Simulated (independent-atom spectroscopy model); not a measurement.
Simulated ion backscattering from a thin film (Rutherford cross sections with L'Ecuyer screening, mean atomic weights, no energy loss or resonances); ideal resolution, and atoms about as light as the ion give no peak. Conditions: 2 MeV ⁴He ions, scattering angle 150°.

Q: Which composition gives this spectrum?

```tsv
energy (keV)	relative intensity
1690	14.0
1859	100.0
```

In this model the signal per atom, relative to the largest, is 0.234 for the peak at 1690, 1.00 for the peak at 1859.

A. YTl
B. YTl₃
C. Y₅Tl₃
D. Y₃Tl₅

A: D. Assignments: 1690 Y, 1859 Tl. Intensity over signal per atom gives Y 14.0/0.234 ≈ 60, Tl 100.0/1.00 ≈ 100, in the ratio 3 : 5.
